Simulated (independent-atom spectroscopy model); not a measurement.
Model calculation of the specular X-ray reflectivity by Parratt recursion with Névot-Croce roughness and Henke factors; no beam divergence or background; θ is the grazing angle of incidence, not 2θ. Photon energy 8047.8 eV (λ = 1.5406 Å).

Q: A film of In₂O₃ lies on InP (density 4.81 g/cm³, roughness 0.75 nm). What thickness, density and surface roughness give this curve?

(θ (°), log₁₀ R): (0.080, -0.02), (0.110, -0.02), (0.140, -0.03), (0.170, -0.04), (0.200, -0.05), (0.230, -0.07), (0.260, -0.08), (0.290, -0.11), (0.320, -0.18), (0.350, -0.42), (0.380, -0.87), (0.410, -1.03), (0.440, -1.49), (0.470, -1.47), (0.500, -1.61), (0.530, -2.02), (0.560, -2.05), (0.590, -2.00), (0.620, -2.25), (0.650, -2.60), (0.680, -2.51), (0.710, -2.47), (0.740, -2.73), (0.770, -3.07), (0.800, -2.96), (0.830, -2.89), (0.860, -3.10), (0.890, -3.48), (0.920, -3.43), (0.950, -3.29), (0.980, -3.43), (1.010, -3.82), (1.040, -3.92), (1.070, -3.71), (1.100, -3.75), (1.130, -4.08), (1.160, -4.40), (1.190, -4.18), (1.220, -4.10), (1.250, -4.32)

A: The curve was made with thickness 32 nm, density 6.39 g/cm³ and roughness 0.87 nm. In a fit the fringe spacing fixes the thickness, the fringe contrast, and the critical angle where the film's is the higher one, the density, and the decay at high angle the roughness. Three successive clear minima on this grid, from 0.89° to 1.16°, give λ/(2Δsin θ) ≈ 33 nm without a refraction correction.
